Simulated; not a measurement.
## Profile along the Cd–Te line in CdTe (rock salt)

CdTe (rock salt), conventional cell a = b = c = 5.931 Å, α = β = γ = 90.00°. The calculation uses the primitive cell of 2 atoms, to which meshes and values per cell refer.

Fields along a shortest Cd–Te line of a {100} plane (2.97 Å), from Cd to Te, interpolated on the slice's grid (step about 0.1 Å). The numbers are results of LDA (plane waves to 420 eV, PAW, scalar-relativistic), not measurements. k mesh 14×14×14. Inside the PAW spheres the values are not all-electron values, and peaks at nuclei hang on which shells count as valence. CdTe was relaxed with its symmetry unable to fall. Spin-orbit coupling is left out, though Te is heavy. The relaxation of CdTe began in Pnma and ended in this group. This is one of several known forms of CdTe; the measured ambient cells at hand have space group No. 216.

```tsv
distance from Cd (Å)	valence electron density (e/Å³)	electron localisation function
0.00	26.60	x
0.30	18.35	x
0.59	6.03	0.51
0.89	1.09	0.30
1.19	0.32	0.17
1.49	0.26	0.41
1.78	0.41	0.62
2.08	0.84	0.52
2.38	4.09	0.23
2.67	12.52	x
2.97	17.51	x
```

x: too close to a nucleus for the ELF to mean much.

Density on the Cd–Te line (2.97 Å) at its density minimum, 1.4 Å from Cd: 0.25 e/Å³. ELF at that point: 0.3. ELF maximum in the middle third of the Cd–Te line: 0.62, 1.8 Å from Cd.
